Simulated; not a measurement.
# CoW5 and its competing phases

Level of theory: DFT PBE, scalar-relativistic, plane waves, PAW. All cells share a 420 eV cutoff and Γ-centred k meshes spaced at most about 0.3 Å⁻¹ (about 0.25 or finer for metals, 2π included). Spin is collinear.

Energies over the elements count from the elements' standard structures at the same level, with no fitted energy shifts.

These are static total energies at zero pressure. These runs have no spin–orbit coupling, which can matter for W. Another magnetic order may lie lower.

The competitors are the elements and 3 reference phases of this chemical system (from databases or known types: Co3W, CoW, CoW3), relaxed at the same level; some compounds that the Crystallography Open Database lists (Co7W6) aren't among them, so the margin is a lower bound.

The candidate was reached from: Co and W ordered on bcc sites.

```cif
data_structure
_symmetry_space_group_name_H-M 'P4/mmm'
_symmetry_Int_Tables_number 123
_cell_length_a 3.1763
_cell_length_b 3.1763
_cell_length_c 9.1150
_cell_angle_alpha 90.000
_cell_angle_beta 90.000
_cell_angle_gamma 90.000
_cell_volume 91.96
loop_
_atom_site_label
_atom_site_type_symbol
_atom_site_symmetry_multiplicity
_atom_site_Wyckoff_symbol
_atom_site_fract_x
_atom_site_fract_y
_atom_site_fract_z
_atom_site_occupancy
Co1 Co 1 a 0.00000 0.00000 0.00000 1
W1 W 2 h 0.50000 0.50000 0.15539 1
W2 W 2 g 0.00000 0.00000 0.32468 1
W3 W 1 d 0.50000 0.50000 0.50000 1
```

The lowest competing mixture at this composition:

```tsv
phase	space group	source	share of atoms	ΔE_f (eV/atom)
W	-	element	0.7778	0.000
Co3W	P6_3/mmc (No. 194)	COD	0.2222	-0.090
```

Task: What are the hull's energy here, the candidate's formation energy and its margin?

Result: The hull lies at -0.020 eV/atom, the weighted sum of the last column. The candidate has 0.134 eV/atom, which is at least 154 meV/atom above it. The candidate matches no cell in the subsets of the Crystallography Open Database and the Materials Project at hand. Whether it is a true minimum wasn't tested by phonons. It carries parallel moments up to 1.2 μB.
